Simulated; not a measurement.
A comparison from first-principles data. For a tunnel junction or a leaky gate film, the slowest evanescent state at the electrodes' Fermi level sets the resistance.

The yardstick is sapphire. The Fermi level is put at mid-gap. Of the planes computed for each crystal, the one with the slowest decay is listed. Wanted: the thickness for 4 decades of attenuation, and how many decades a 1.0 nm film gains over the reference.

Methods, by column: plane, in the cell as filed, gap, decay constant k, slowest state: r²SCAN, complex band structure, on cells taken as filed or relaxed beforehand.

Not checked to be the ambient phase: LaGaO3 (Pnma, oP20); KPO3 (Pnma, oP20); KCdF3 (Pnma, oP20). Cells under pressure at the level used (negative: too large): LaGaO3 (Pnma, oP20) −5 GPa, sapphire −7 GPa. Spin–orbit coupling is left out unless named; no shift is given for LaGaO3 (Pnma, oP20), KCdF3 (Pnma, oP20).

| crystal | plane, in the cell as filed | gap on the mesh (eV) | k at mid-gap (1/Å) | planes computed | slowest state |
|---|---|---|---|---|---|
| LaGaO3 (Pnma, oP20) | (100) | 4.01 | 0.324 | 3 | at Γ |
| sapphire (α-Al2O3), reference | (001) | 6.77 | 0.391 | 3 | at Γ |
| KPO3 (Pnma, oP20) | (010) | 5.72 | 0.494 | 1 | at Γ |
| KCdF3 (Pnma, oP20) | (100) | 4.11 | 0.438 | 3 | at Γ |

Model: decades per nm = 2k × 10 Å/ln 10 = 8.686 k; thickness = 4/(decades per nm); extra decades of a 1.0 nm film = 1.0 × (row − reference).

**Question.** Compute decades per nm, thickness and decades beyond the reference for KPO3 (Pnma, oP20), showing the steps.

**Answer.** 
- decades per nm: 8.686 × 0.494 = 4.291
- thickness: 4/4.291 = 0.93 nm
- decades beyond the reference: 1.0 × (4.291 − 3.396) = 0.9

**Question.** Which order results for decades per nm (highest first)?

**Answer.** The same steps for every row:

```csv
crystal,decades per nm,thickness (nm),decades beyond the reference
"LaGaO3 (Pnma, oP20)",2.814,1.42,−0.6
"sapphire (α-Al2O3), reference",3.396,1.18,0.0
"KPO3 (Pnma, oP20)",4.291,0.93,0.9
"KCdF3 (Pnma, oP20)",3.804,1.05,0.4
```

Ranking by decades per nm, highest first: KPO3 (Pnma, oP20) (4.291 ± 0.26), KCdF3 (Pnma, oP20) (3.804 ± 0.23), sapphire (3.396 ± 0.20), LaGaO3 (Pnma, oP20) (2.814 ± 0.17). The ± follows from allowances picked for this note (decay constant k 6 %), carried to first order and added in quadrature; ≈ joins neighbours closer than their two ± added in quadrature. On this figure 2 of 3 candidates do clearly better than the reference.

The gaps are the functional's own, as a rule smaller than measured ones, and k shrinks with them; planes not computed could decay more slowly; interface matching and symmetry filtering by the electrodes are not included. Where several phases of a formula are at hand, those over 0.1 eV/atom above the lowest were not drawn (by r²SCAN where it compared them, else by the largest value; a layered or molecular lowest phase counts only with a dispersion term); other phases could lie lower still. Crystals of Pb, Bi, Tl or Hg, those whose gap spin–orbit coupling moves by over 0.3 eV, and those of Te, I or Sb with no such test at hand were not drawn. Values belong to the structures named, which need not be the stable ones; other polymorphs differ. The rows are a sample and no shortlist: familiar crystals first, some related and some not, whatever their agreement with measurement; tables with many equal figures were not kept. Limits of the draw: gap over 1 eV, no layered crystals, primitive or conventional cells alone; no unfamiliar magnets, and cubic perovskites only if shown or known to be stable. As a rule kept out of such tables: 4f compounds, open-shell compounds run without a Hubbard term, cells found unstable in the tests at hand, cells close to a higher symmetry, and runs set to a pressure or over 12 % in volume from the crystal's fullest run.
